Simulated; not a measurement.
hypothetical Ta₂N (anti-CdI2 type)

```
CELL_PARAMETERS angstrom
      3.06666     0.00000     0.00000
     -1.53333     2.65580     0.00000
      0.00000     0.00000     4.88450
ATOMIC_POSITIONS crystal
  N  0.00000 0.00000 0.00000
  Ta 0.33333 0.66667 0.25706
  Ta 0.66667 0.33333 0.74294
```

The volume is varied about the relaxed value V₀ at fixed cell shape. The atoms relax within the cell's symmetry.

The numbers are results of r2SCAN+rVV10 (plane waves to 500 eV, PAW, scalar-relativistic), not measurements. k mesh 17×17×10 (Γ-centred), Fermi-Dirac smearing 0.05 eV. Stress and pressure are positive under compression. Spin-orbit coupling is left out, though Ta is heavy. Ta2N is run without spin polarisation. Ta2N was placed on the CdI2 prototype; in this space group it isn't among the measured cells at hand, so it is a hypothetical phase, unless it forms under other conditions. Ta2N was relaxed with its symmetry unable to fall.

At one point of the scan the stress tensor (GPa) is:

```
  -19.0      0.0      0.0
    0.0    -19.0      0.0
    0.0      0.0    -20.1
```

Task: Which point is it?
A) V/V₀ = 1.060
B) V/V₀ = 1.020
C) V/V₀ = 1.040
D) V/V₀ = 1.080

Result: D, V/V₀ = 1.080

(Under strain, the slope of the energy per volume gives the stress and its curvature an elastic modulus.)
